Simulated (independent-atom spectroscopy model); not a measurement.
Neutron scattering length density of MnCu₂SnS₄

Material: MnCu₂SnS₄, density 4.337 g/cm³ (from a DFT-relaxed cell). Calculated from tabulated bound coherent scattering lengths (real part) and cross sections, with absorption scaled as 1/v; nuclear scattering only.

Wavelength 2.5 Å.

```
Scattering length density                                : 1.78 × 10⁻⁶ Å⁻²
Critical q                                               : 0.00947 Å⁻¹
Absorption coefficient                                   : 0.200 cm⁻¹
Incoherent coefficient                                   : 0.00944 cm⁻¹
N × coherent cross section (no crystal structure)        : 0.156 cm⁻¹
1/e length, absorption and incoherent                    : 47.8 mm
X-ray scattering length density at Cu Kα (rₑNΣf₁, Henke) : 33.3 × 10⁻⁶ Å⁻²
```
